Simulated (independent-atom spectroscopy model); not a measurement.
Calculated: refractive index n = 1 − δ + i β from Henke atomic scattering factors, independent atoms; the tables cover 30 eV to 30 keV.

The intended calculation: BaH₃IO₆, density 4.718 g/cm³, photon energy 1486.7 eV.

Question: This was typed. What does the program do?

```yaml
formula: BaH3IO6
density: 4.718   # g/cm3
photon_energy: 1.4867   # eV
```

Answer: It refuses the input: photon energy outside the tables. The energy was typed in keV where eV is read. The sound input gives δ = 3.530e-04 and β = 1.115e-04.
